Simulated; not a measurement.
**Hypothetical BiWN3 (space group R3c): energy against volume**

hypothetical BiWN3 (space group R3c)

```cif
data_Bi6N18W6
_chemical_formula_sum 'W6 Bi6 N18'
_space_group_name_H-M_alt 'R3c :H'
_space_group_IT_number 161
_space_group_name_Hall 'R 3 -2"c'
_cell_length_a 5.62742
_cell_length_b 5.62742
_cell_length_c 14.03152
_cell_angle_alpha 90.000
_cell_angle_beta 90.000
_cell_angle_gamma 120.000
loop_
_atom_site_label
_atom_site_type_symbol
_atom_site_symmetry_multiplicity
_atom_site_Wyckoff_symbol
_atom_site_fract_x
_atom_site_fract_y
_atom_site_fract_z
_atom_site_occupancy
W1 W 6 a 0.00000 0.00000 0.26173 1
Bi1 Bi 6 a 0.00000 0.00000 0.49619 1
N1 N 18 b 0.00673 0.43825 0.03636 1
```
(The calculation used a cell of 10 atoms; values per cell refer to that cell.)

The volume is varied about the relaxed value V₀ at fixed cell shape. The atoms relax within the cell's symmetry.

All values below come from PBEsol (plane waves to 420 eV, PAW, scalar-relativistic). k mesh 7×7×7 (Γ-centred), Fermi-Dirac smearing 0.05 eV. E stands for the smeared free energy. Compression counts positive. With the shape held, the modulus is that of even scaling; a crystal free to change shape is softer. BiWN3 is run without spin polarisation. BiWN3 was placed on the given prototype; in this space group it isn't among the measured cells at hand, so it is a hypothetical phase, unless it forms under other conditions. BiWN3 was relaxed with its symmetry unable to fall. Spin-orbit coupling is left out, though Bi and W are heavy. ΔE is measured from the relaxed starting cell.

```json
[
 {"V (Å³/cell)": "120.58", "ΔE (meV/atom)": "26.7", "P (GPa)": "12.0"},
 {"V (Å³/cell)": "121.86", "ΔE (meV/atom)": "18.1", "P (GPa)": "9.6"},
 {"V (Å³/cell)": "123.14", "ΔE (meV/atom)": "11.3", "P (GPa)": "7.4"},
 {"V (Å³/cell)": "124.42", "ΔE (meV/atom)": "6.2", "P (GPa)": "5.4"},
 {"V (Å³/cell)": "125.71", "ΔE (meV/atom)": "2.7", "P (GPa)": "3.4"},
 {"V (Å³/cell)": "126.99", "ΔE (meV/atom)": "0.7", "P (GPa)": "1.7"},
 {"V (Å³/cell)": "128.27", "ΔE (meV/atom)": "0.0", "P (GPa)": "0.0"},
 {"V (Å³/cell)": "129.56", "ΔE (meV/atom)": "0.6", "P (GPa)": "-1.5"},
 {"V (Å³/cell)": "130.84", "ΔE (meV/atom)": "2.4", "P (GPa)": "-3.0"},
 {"V (Å³/cell)": "132.12", "ΔE (meV/atom)": "5.2", "P (GPa)": "-4.2"},
 {"V (Å³/cell)": "133.40", "ΔE (meV/atom)": "9.1", "P (GPa)": "-5.4"},
 {"V (Å³/cell)": "134.69", "ΔE (meV/atom)": "13.9", "P (GPa)": "-6.5"},
 {"V (Å³/cell)": "135.97", "ΔE (meV/atom)": "19.5", "P (GPa)": "-7.5"}
]
```

What the scan shows:

```yaml
pressure_at_the_smallest_volume: 12.0 GPa
energy_cost_of_the_largest_compression: 26.7 meV/atom
energy_cost_of_the_largest_expansion: 19.5 meV/atom
Bulk modulus at fixed cell shape B₀ (third-order Birch-Murnaghan fit): 157 GPa
Pressure derivative B₀′ (fit): 6.8
equilibrium_volume_of_the_fit: 12.83 Å³/atom
Pressure for 5 % compression (fit): 9.6 GPa
```

(Under strain, the slope of the energy per volume gives the stress and its curvature an elastic modulus.)
